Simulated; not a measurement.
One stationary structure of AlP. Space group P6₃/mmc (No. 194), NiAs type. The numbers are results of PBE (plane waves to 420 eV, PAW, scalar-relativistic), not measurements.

```cif
data_Al2P2
_chemical_formula_sum 'Al2 P2'
_space_group_name_H-M_alt 'P63/mmc'
_space_group_IT_number 194
_space_group_name_Hall '-P 6c 2c'
_cell_length_a 3.61134
_cell_length_b 3.61134
_cell_length_c 5.75151
_cell_angle_alpha 90.000
_cell_angle_beta 90.000
_cell_angle_gamma 120.000
loop_
_atom_site_label
_atom_site_type_symbol
_atom_site_symmetry_multiplicity
_atom_site_Wyckoff_symbol
_atom_site_fract_x
_atom_site_fract_y
_atom_site_fract_z
_atom_site_occupancy
Al1 Al 2 a 0.00000 0.00000 0.00000 1
P1 P 2 d 0.66667 0.33333 0.25000 1
```

```yaml
volume_per_atom: 16.24 Å³
band_gap: zero (metallic)
Density of states at the Fermi level: about 0.19 states/eV/atom (0.05 eV Fermi–Dirac broadening, 15×15×8 k-mesh)
shortest_distances: Al–P 2.53 Å; Al–Al 2.88 Å; P–P 3.55 Å
k-mesh: 15×15×8
```

Band energies at high-symmetry points (eV from the Fermi level; labels of this space group; no spin-orbit coupling), from −5 eV up to 1.1 eV:

| point | energies |
|---|---|
| Γ | -0.58 -0.58 -0.33 -0.33 0.58 |
| M | -4.29 -3.45 -2.84 -0.50 |
| K | -4.45 -3.79 -3.79 -3.26 -3.26 -1.38 |
| A | -3.76 -3.76 -0.36 -0.36 -0.36 -0.36 |
| L | -1.99 -1.99 -1.98 -1.98 |
| H | -0.49 -0.49 |

No spin polarisation in the result.

The run could not lose the symmetry of its start.

The relaxed structure has the type that AlP is known to take under pressure; here it was relaxed at zero pressure, from a generated start.
